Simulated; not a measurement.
PbO₂, in the lowest among the structures calculated here: P4₂/mnm (No. 136), tP6, rutile type; a = 5.0815 Å, b = 5.0815 Å, c = 3.4437 Å, α = 90.00°, β = 90.00°, γ = 90.00°; Pb 2a (0.000, 0.000, 0.000); O 4f (0.308, 0.308, 0.000). The numbers are results of PBE (plane waves to 420 eV, PAW, scalar-relativistic), not measurements. Element references, the lowest calculated here: Pb (Fm-3m), O (C2/m, ferromagnetic, forced by one molecule a cell; α-O2 is antiferromagnetic); gases are represented by their molecular solids.

Total energies (eV/atom, σ → 0; comparable only within this code, potentials and settings):

```
phase           E (eV/atom)
--------------  -----------
PbO2 (P4₂/mnm)    -4346.243
Pb (Fm-3m)       -11906.415
O (C2/m)           -564.981
```

What is the formation energy of this P4₂/mnm form of PbO2 from the elements?

E_f = -4346.243 − [1 × (-11906.415) + 2 × (-564.981)] / 3 = -0.78 eV/atom (-2.4 eV per formula unit).

Static energies, no anion corrections, no zero-point energy. Values are rounded to 0.01 eV/atom. Spin-orbit coupling is missing from these energies, which matters for elements this heavy. The compounds carry no spin polarisation.
